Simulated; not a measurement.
**SiCO4: computed property card**

SiCO₄:
```cif
data_CO4Si
_chemical_formula_sum 'Si1 C1 O4'
_space_group_name_H-M_alt 'P 1'
_space_group_IT_number 1
_cell_length_a 4.54900
_cell_length_b 4.54900
_cell_length_c 4.54900
_cell_angle_alpha 121.761
_cell_angle_beta 121.761
_cell_angle_gamma 86.977
loop_
_space_group_symop_operation_xyz
  'x, y, z'
loop_
_atom_site_label
_atom_site_type_symbol
_atom_site_fract_x
_atom_site_fract_y
_atom_site_fract_z
_atom_site_occupancy
Si1 Si 0.00000 0.00000 0.00000 1
C1 C 0.75000 0.25000 0.50000 1
O1 O 0.41280 0.27286 0.42218 1
O2 O 0.85068 0.99062 0.57782 1
O3 O 0.72714 0.14932 0.13994 1
O4 O 0.00938 0.58720 0.86006 1
```

Space group I-4 (No. 82); conventional cell a = b = 4.427 Å, c = 6.601 Å, α = β = γ = 90.00°.

Method: PBE (plane waves, PAW). The cell and atoms are relaxed at this level. Other levels are named where they apply.

Cell and energy:

| Property | Value |
|---|---|
| Volume per atom | 10.78 Å³ |
| Density | 2.67 g/cm³ |
| Formation energy from the elements (no fitted shifts) | -171 kJ/mol of atoms |

Electronic structure:

| Quantity | Result |
|---|---|
| Band gap | 6.89 eV (indirect) |
| Valence-band maximum | at M |
| Conduction-band minimum | at Γ |
| Smallest direct gap on the standard path | 7.18 eV |
| Electron effective mass | 0.56 mₑ (isotropic) |

Mechanics:

| Quantity | Value |
|---|---|
| Bulk modulus (Birch–Murnaghan fit) | 65.3 GPa |
| Pressure derivative B′ | 2.8 |

The start of the workflow was typed in or built on a structure type; neither database checked (COD, Materials Project) lists it. Its standing as an ambient phase is unchecked. Symmetry was held in the PBE relaxation; whether a distortion lowers the energy is not shown. The volume moved by 18 % from the start of the relaxation. The references are the lowest solids computed at this level, not always the standard phases (solids in place of the gases).

Potentials: the earlier of the program's two PAW sets.
